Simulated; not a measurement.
SiO$_{2}$ in space group P3_121 (No. 152; Si on 3a, O on 6c) under volume change, the unnamed program at the r²SCAN level (PAW), shape and atoms relaxed at each volume.

```
V (Å³/atom)  E − E(relaxed) (meV/atom)  P (GPa)  gap on the k-mesh (eV)
-----------  -------------------------  -------  ----------------------
11.484                               …        …                       …
11.862                             6.1     2.79                    6.84
12.241                               …        …                       …
12.620                             0.0     0.00                    6.61
12.998                             1.3    -1.03                    6.51
13.377                             4.8    -1.93                    6.40
13.755                            10.1    -2.84                    6.28
```

Task: What belongs in the gaps?

Result: 
- 11.484, E − E(relaxed) (meV/atom): 14.9
- 11.484, P (GPa): 4.67
- 11.484, gap on the k-mesh (eV): 6.96
- 12.241, E − E(relaxed) (meV/atom): 1.4
- 12.241, P (GPa): 1.25
- 12.241, gap on the k-mesh (eV): 6.72

Task: What does a third-order Birch–Murnaghan fit give for V₀, B₀ and B′?

Result: V₀ = 12.62 Å³/atom, B₀ = 39.4 GPa, B′ = 4.7.

Task: How does the gap respond to pressure near equilibrium?

Result: dE_g/d ln V ≈ -3.7 eV, so dE_g/dP = −(dE_g/d ln V)/B₀ ≈ 94 meV/GPa (for the gap sampled on this mesh).

Symmetry was held in the r²SCAN relaxation.

Potentials: the earlier of the program's two PAW sets. The files were generated under PBE; for other functionals the program regenerates the frozen cores, and for LDA and PBEsol the local potential too.
